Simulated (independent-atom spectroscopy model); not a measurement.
# DyBi: microprobe k-ratios

Material: DyBi, density 9.825 g/cm³ (from a DFT-relaxed cell). k-ratios are calculated against notional pure-element standards by Monte Carlo with 8000 tracks; absorption is included, secondary fluorescence is not, and H to Be give no line.

Input settings:

```yaml
task: "epma"
elements: ["Dy", "Bi"]
counts: [1, 1]
density: 9.825   # g/cm^3
beam_energy: 15.0   # keV
take_off_angle: 40   # deg
```

Beam 15 keV at normal incidence, take-off angle 40°.

```
 line  mass share (%)  k-ratio  k / mass fraction  escaping fraction  mean depth (nm)
Dy Lα            43.7    0.440               1.01               0.94              140
Bi Mα            56.3    0.478               0.85               0.68              180
```

Run: 0.54 s of CPU time on 1 thread of Intel(R) Xeon(R) Processor @ 2.60GHz (shared host), peak memory 0.87 GiB. The time includes the standards where they had not yet been cached.
